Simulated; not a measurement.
Input:

Input:
```yaml
crystal:
  lattice:
    - [-1.8889573798, 1.8889573798, 4.7917223353]
    - [1.8889573798, -1.8889573798, 4.7917223353]
    - [1.8889573798, 1.8889573798, -4.7917223353]
  atoms:
    - { symbol: Ti, position: [0.5, 0.5, 0.0] }
    - { symbol: Ti, position: [0.25, 0.75, 0.5] }
    - { symbol: O, position: [0.2927062739, 0.2927062739, 0.0] }
    - { symbol: O, position: [0.0427062739, 0.5427062739, 0.5] }
    - { symbol: O, position: [0.4572937261, 0.9572937261, 0.5] }
    - { symbol: O, position: [0.7072937261, 0.7072937261, 0.0] }
kpoints:
  mp_grid: { grid: [10, 10, 10] }
  band_path:
    path:
      - [[0.0, 0.0, 0.0], [0.0, 0.0, 0.5], [0.25, 0.25, 0.25], [0.0, 0.5, 0.0], [0.0, 0.0, 0.0], [0.5, 0.5, -0.5], [0.2888508959, 0.7111491041, -0.2888508959]]  # Γ-X-P-N-Γ-M-S
      - [[-0.2888508959, 0.2888508959, 0.2888508959], [0.0, 0.0, 0.0]]  # S_0-Γ
      - [[0.0, 0.0, 0.5], [-0.0777017919, 0.0777017919, 0.5]]  # X-R
      - [[0.5, 0.5, -0.0777017919], [0.5, 0.5, -0.5]]  # G-M
      - [VBM, CBM]
    npoints: 12
hamiltonian:
  xc: r2scan
  pseudopotentials: { kind: paw }
scf:
  n_extra_bands: 12
  convergence: { dr2_threshold: 0.0000000001 }
  occupations: { method: fixed }
checkpoint: { write: static.run }
output:
  forces: true
  stress: true
  eigenvalues: true
  cutoff_correction: 700 eV
  dos:
    e_range: [-15.0, 12.0]
    de: 0.05
    nscf_kmesh: { grid: [16, 16, 16] }
    projected: { site_lists: { cell: [O, Ti] } }
```

Output (shortened):

```
basis.fft_grid_basis auto: the FFT boxes are laid along the combinations [[1, 0, 1], [0, 1, 1], [0, 0, 1]] of the cell's own vectors, 3.778, 3.778 and 5.486 Å …
Pseudopotential: Ti, paw, valence charge 12
Pseudopotential: O, paw, valence charge 6
Functional definition: r2SCAN
Crystal: 6 atoms, lattice volume = 68.391 Å³
Basis set: ecut = 500 eV, 1693 PW (Γ), FFT grids on a1+a3, a2+a3, a3, exchange–correlation on 120×120×180 points (64 copies of the dense FFT grid, shifted against one another)
Bands: 36, of which v1, the nominal top of the filled ones, is band 24 counted from 1 (23 counted from 0)
Symmetry: 16 space group operations
Space group: I41/amd (ITA 141), of the structure as read, at distance tolerance 4.1e-5 Å
k-points: 102 of 1000
SCF iter   1: F=—  HF=-7292.639685 eV  |F-HF|=—  |Δ(HF+E_count)|=         —  Δρ=2.70e-2  dr2=5.81e-1  dr2_τ=3.97e-1  ethr=1.77e-3  ⟨swp⟩=4.0  Hψ=13086  notcnv=0  defer=791
preconditioner: auto → none
SCF iter   2: F=—  HF=-7292.825281 eV  |F-HF|=—  |Δ(HF+E_count)|=   1.86e-1  Δρ=3.65e-2  dr2=8.60e-1  dr2_τ=1.03e-1  ethr=1.21e-3  ⟨swp⟩=2.4  Hψ=7361  notcnv=0  defer=693
SCF iter   3: F=—  HF=-7292.662084 eV  |F-HF|=—  |Δ(HF+E_count)|=   1.63e-1  Δρ=6.65e-3  dr2=1.27e-2  dr2_τ=1.37e-3  ethr=1.21e-3  ⟨swp⟩=2.0  Hψ=4839  notcnv=0  defer=696
SCF iter   4: F=—  HF=-7292.663625 eV  |F-HF|=—  |Δ(HF+E_count)|=   1.54e-3  Δρ=1.76e-3  dr2=2.50e-3  dr2_τ=2.16e-4  ethr=2.65e-5  ⟨swp⟩=2.1  Hψ=4796  notcnv=0  defer=1020
SCF iter   5: F=—  HF=-7292.663197 eV  |F-HF|=—  |Δ(HF+E_count)|=   4.28e-4  Δρ=2.53e-4  dr2=1.11e-5  dr2_τ=3.77e-6  ethr=5.20e-6  ⟨swp⟩=2.0  Hψ=4554  notcnv=0  defer=1019
SCF iter   6: F=—  HF=-7292.663214 eV  |F-HF|=—  |Δ(HF+E_count)|=   1.70e-5  Δρ=5.56e-5  dr2=1.49e-6  dr2_τ=1.57e-7  ethr=2.31e-8  ⟨swp⟩=2.3  Hψ=5410  notcnv=0  defer=567
SCF iter   7: F=—  HF=-7292.663215 eV  |F-HF|=—  |Δ(HF+E_count)|=   1.28e-6  Δρ=2.53e-5  dr2=5.94e-7  dr2_τ=1.61e-8  ethr=3.10e-9  ⟨swp⟩=1.0  Hψ=3672  notcnv=0  defer=567
SCF iter   8: F=—  HF=-7292.663215 eV  |F-HF|=—  |Δ(HF+E_count)|=   1.04e-7  Δρ=1.16e-6  dr2=3.89e-10  dr2_τ=1.36e-10  ethr=1.24e-9  ⟨swp⟩=2.2  Hψ=4285  notcnv=0  defer=567
SCF iter   9: F=-7292.663215 eV  HF=-7292.663215 eV  |F-HF|=7.28e-12  |Δ(HF+E_count)|=  1.60e-10  Δρ=1.71e-7  dr2=5.66e-12  dr2_τ=3.59e-12  ethr=1.00e-12  ⟨swp⟩=11.0  Hψ=17993  notcnv=0
SCF 1 converged in 9 iterations: F = -7292.663215 eV  dr2 = 5.66e-12
NSCF: frozen V_eff on 30 k-points
NSCF: frozen V_eff on 30 k-points
NSCF: frozen V_eff on 30 k-points
NSCF: frozen V_eff on 14 k-points
NSCF: frozen V_eff on 10 k-points
NSCF: frozen V_eff on 9 k-points
NSCF: frozen V_eff on 9 k-points
NSCF: frozen V_eff on 6 k-points
NSCF: frozen V_eff on 9 k-points
NSCF: frozen V_eff on 6 k-points
NSCF: frozen V_eff on 125 k-points
NSCF: frozen V_eff on 349 k-points
SCF converged after 9 iterations
Free energy (F): -7292.663215 eV
Harris-Foulkes:  -7292.663215 eV  (|F-HF|=7.28e-12)
Internal energy: -7292.663215 eV  (E = F + TS)
E sigma→0 (E₀):  -7292.663215 eV
Estimated correction to a cutoff of 700 eV: -0.020442 eV
Fermi energy:    6.900400 eV
--- Per-component energies (eV) ---
  E_band       = -507.916081
  E_kinetic    = 1251.716004
  E_local      = -3571.070298  (includes V_loc(G=0)·N_el)
  E_nonlocal   = 191.963872
  E_hartree    = 1382.626740
  E_xc         = -482.713800
  E_vxc        = -693.316471  (∫ρ·V_xc dr)
  E_paw        = -2747.617126  (= ΣΔE_a)
  E_vpaw       = -498.328839  (= ΣTr[D̂ρ^β])
  E_aug_tail   = 0.004417  (compensation charges beyond the density's cutoff)
  E_vtau       = 45.861795  (kinetic-family band-sum trace: ∫τ·v_τ [+ j·A + Jᵃ·Aᵃ] dr)
  E_ewald      = -3316.938346
  E_core_change = -0.634678  (= ΣΔE_core)
  E_smearing   =  0.000000  (= −TS)
  E_closure    =  0.000000  (closes the sum)
  Σ components = -7292.663215   (vs F -7292.663215, Δ=0.00e0)
  [band-id]    e_kinetic+e_local+e_nonlocal+2·e_hartree+e_vxc+e_vpaw+e_augmentation_tail+e_vtau = -507.916038   (vs E_band -507.916081, Δ=4.28e-5)
--- Forces (eV/Å), atoms counted from 1 ---
  atom   1  Ti     0.00000000     0.00000000     0.00000000
  atom   2  Ti     0.00000000     0.00000000     0.00000000
  atom   3  O      0.00000000     0.00000000     0.00266606
  atom   4  O      0.00000000     0.00000000     0.00266606
  atom   5  O      0.00000000     0.00000000    -0.00266606
  atom   6  O      0.00000000     0.00000000    -0.00266606
  max |Σ_I F_I| component: 2.82e-18 eV/Å
--- Stress (GPa, compression-positive) ---
        0.002777       0.000000       0.000000
        0.000000       0.002777       0.000000
        0.000000       0.000000      -0.027545
  P = ⅓ Tr σ = -0.0073 GPa (-0.073 kbar)
--- Band table (eV; the first three rows and the last of 102) ---
  k-point 0: bands = ["-51.6891", "-51.6304", "-27.0875", "-26.8469", "-26.8469", "-26.7782", "-26.7782", "-26.6922", "-11.7590", "-10.7475", "-10.6221", "-10.2703", "2.8477", "3.0257", "3.0257", "3.3866", "4.8211", "4.8211", "4.8568", "6.0910", "6.1223", …
  k-point 1: bands = ["-51.6872", "-51.6314", "-27.0869", "-26.8665", "-26.8540", "-26.7893", "-26.7784", "-26.6885", "-11.6615", "-10.6875", "-10.5795", "-10.2409", "2.8159", "2.8327", "2.9009", "3.4021", "4.6219", "4.9134", "4.9651", "5.8833", "5.9093", …
  k-point 2: bands = ["-51.6819", "-51.6345", "-27.0855", "-26.9131", "-26.8719", "-26.8183", "-26.7767", "-26.6852", "-11.3932", "-10.5355", "-10.4629", "-10.1654", "2.4264", "2.6272", "2.7844", "3.5033", "4.2018", "4.6981", "4.9294", "5.1751", "5.3000", …
  k-point 101: bands = ["-51.6598", "-51.6598", "-26.8934", "-26.8934", "-26.8693", "-26.8693", "-26.7556", "-26.7556", "-11.1860", "-11.1860", "-10.5352", "-10.5352", "3.1130", "3.1130", "3.1133", "3.1133", "4.8497", "4.8497", "5.5197", "5.5197", "5.6231", …
```

Cost: roughly 2.3 core-minutes on shared cores.

Space group I4_1/amd (anatase). Symmetry was held in the r²SCAN relaxation. The run is not spin-polarised.

Potentials: the later of the program's two PAW sets.

The program is a plane-wave DFT code.
